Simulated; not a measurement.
Cd₃Ag: what symmetry allows forces and stress to be

```xyz
4
Lattice="3.2441 0.0000 0.0000 -1.6221 2.8095 0.0000 0.0000 0.0000 9.2103" Properties=species:S:1:pos:R:3 pbc="T T T"
Cd    0.0000    0.0000    4.6052
Cd    1.6221    0.9365    2.1093
Cd    1.6221    0.9365    7.1010
Ag    0.0000    0.0000    0.0000
```

Theory: DFT PBEsol, scalar-relativistic, plane waves, PAW.

Cutoff 420 eV; k points 15×15×6 on the computed 4-atom cell (Γ-centred); Gaussian smearing, width 0.10 eV; no spin polarisation.

This distorted cell has space group P-6m2, with 12 operations.

**Question.** Without a calculation: in which directions can each atom feel a force?

**Answer.** A force must be left unchanged by every operation that keeps its atom in place, so it lies in the space that those operations leave fixed. Atoms that the group maps onto each other feel forces of one size.
| atom | site symmetry | operations at the site | equivalent to atom | allowed force (Cartesian) |
| --- | --- | --- | --- | --- |
| Cd1 | -6m2 | 12 | 1 | none |
| Cd2 | 3m. | 6 | 2 | along (0.00, 0.00, 1.00) |
| Cd3 | 3m. | 6 | 2 | along (0.00, 0.00, 1.00) |
| Ag4 | -6m2 | 12 | 4 | none |

That leaves 1 independent force component of 12. A relaxation in this cell that keeps the symmetry moves the atoms in these directions alone.

**Question.** And the stress tensor?

**Answer.** It must be invariant under the point group, which leaves 2 independent components: yz, xz, xy vanish; xx = yy.

**Question.** Do the computed values obey this?

**Answer.** Yes. Forces (eV/Å):
```
Cd1  0.000  0.000  0.000
Cd2  0.000  0.000  0.446
Cd3  0.000  0.000 -0.446
Ag4  0.000  0.000  0.000
```

Stress (GPa, compression positive, xx yy zz yz xz xy): -4.37 -4.37 -1.35 0.00 0.00 0.00. The program imposes the same operations on density, forces and stress, so this confirms the analysis and is no independent test of the calculation.

The PBEsol single point behind this (4 atoms in its input) needed 39 s (wall time) on one thread (processor not recorded). Launch command: `dft run input.yaml --threads 1 --pin off --max-ram 1331MiB --backend cpu --events-out ev --progress --plain --runs-dir out`. The program was a development build.
